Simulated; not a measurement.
PdSb2:
```
PdSb2
1.0
    6.69342     0.00000     0.00000
    0.00000     6.69342     0.00000
    0.00000     0.00000    26.00000
Pd Sb
2 4
Cartesian
  0.00000   0.00000  13.00000
  3.34671   3.34671  13.00000
  0.94878   4.29549  13.00000
  5.74464   2.39793  13.00000
  4.29549   5.74464  13.00000
  2.39793   0.94878  13.00000
```
The layer is periodic in x and y and isolated along z.

Relaxed with r²SCAN+D4.

All from the unnamed program at the r²SCAN+D4 level (PAW), unless another level is named. Give the ionisation potential (Kohn–Sham).

5.30 eV.

Next, the gap with spin–orbit coupling?

0.39 eV (indirect, with both band edges slightly off M).

Predict the band gap.

0.34 eV (direct).

What about the electron effective mass, in the valley at M?

Along x and y, 0.11 mₑ for both bands, which are degenerate at M. The bands are strongly warped: along the cell's diagonals one is much heavier and the other lighter.

Space group P4/mbm (planar pentagonal (Cairo)-type). The layer was typed in or built on a layer type; whether it exists free-standing was not checked. It is flat by the symmetry kept. The cell was relaxed with r²SCAN+D4 under the symmetry of its start; whether a distortion lowers the energy is not shown. The run is not spin-polarised. Scalar-relativistic: spin–orbit coupling is off unless named, which matters more the heavier the elements.

Potentials: the later of the program's two PAW sets.
